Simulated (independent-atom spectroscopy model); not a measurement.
# MgFe₂W₂Cl₂O₈: neutron scattering length density

Material: MgFe₂W₂Cl₂O₈, density 4.408 g/cm³ (from a DFT-relaxed cell). Computed from tabulated neutron scattering lengths and cross sections; absorption goes as the wavelength, and magnetic scattering is left out.

Wavelength 4 Å.

| Quantity | Value |
| --- | --- |
| Scattering length density | 3.75 × 10⁻⁶ Å⁻² |
| Critical q | 0.0137 Å⁻¹ |
| Absorption coefficient | 0.914 cm⁻¹ |
| Incoherent coefficient | 0.0557 cm⁻¹ |
| N × coherent cross section (no crystal structure) | 0.336 cm⁻¹ |
| 1/e length, absorption and incoherent | 10.3 mm |
| X-ray scattering length density at Cu Kα (rₑNΣf₁, Henke) | 31.8 × 10⁻⁶ Å⁻² |
